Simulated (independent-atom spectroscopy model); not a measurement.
X-ray fluorescence of Li₂CoCuP₂O₈

Material: Li₂CoCuP₂O₈, density 3.728 g/cm³ (from a DFT-relaxed cell). Calculated with the Sherman equation for a thick sample under monochromatic light: primary fluorescence only, ideal detector. Only a fixed set of main lines is modelled (Kα, Kβ; from Sc Lℓ, Lη, Lα, Lβ1-4,6,15, Lγ1-3; from Gd Mα and Mβ, which are rough), and Siegbahn partners within 80 eV are merged at their weighted mean. Lines under 1 keV or 0.3 % are left out.

Input settings:

```yaml
task: "xrf"
elements: ["Li", "Co", "Cu", "P", "O"]
counts: [2, 1, 1, 2, 8]
density: 3.728   # g/cm^3
photon_energy: 22.163   # keV
incidence_angle: 30   # deg
take_off_angle: 60   # deg
```

Conditions: 22.163 keV photons, incidence 30°, take-off 60° from the surface.

| energy (keV) | assignment | relative intensity | depth (μm) |
| --- | --- | --- | --- |
| 6.925 | Co Kα1,2 | 93.8 | 32 |
| 7.649 | Co Kβ1,3 | 15.6 | 39 |
| 8.041 | Cu Kα1,2 | 100.0 | 22 |
| 8.905 | Cu Kβ1,3 | 16.6 | 28 |

The depth is the 1/e sampling depth of each line in this geometry.

No peak is listed for Li, P, O: its lines are not excited, lie outside the range or fall under the cut.
